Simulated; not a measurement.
Task: Each is relaxed and computed with plane-wave PAW r²SCAN. Which is the only metal?
A) CuI, P6_422 (Cu on 3c, I on 3d)
B) GaP, zinc blende
C) GaAs, P6_3mc (Ga on 2b, As on 2b, Ga on 2a, As on 2a)
D) GaSb, P6_422 (Ga on 3c, Sb on 3d)

Result: D, GaSb, P6_422 (Ga on 3c, Sb on 3d). GaSb: metal; GaP: gap 1.84 eV (indirect); CuI: gap 1.13 eV (indirect); GaAs: gap 0.97 eV (direct). Typed or built starts, not in the databases checked: GaSb, P6_422 (Ga on 3c, Sb on 3d); CuI, P6_422 (Cu on 3c, I on 3d). Not the usual ambient phase: GaSb, P6_422 (Ga on 3c, Sb on 3d); CuI, P6_422 (Cu on 3c, I on 3d); GaAs, P6_3mc (Ga on 2b, As on 2b, Ga on 2a, As on 2a). Began spin-polarised and lost the moments: CuI, P6_422 (Cu on 3c, I on 3d). All cells were relaxed under the symmetry of their starts (and spin orders); stability against distortions was not tested throughout. Scalar-relativistic: spin–orbit coupling is off unless named, which matters more the heavier the elements.

Potentials: the later of the program's two PAW sets.
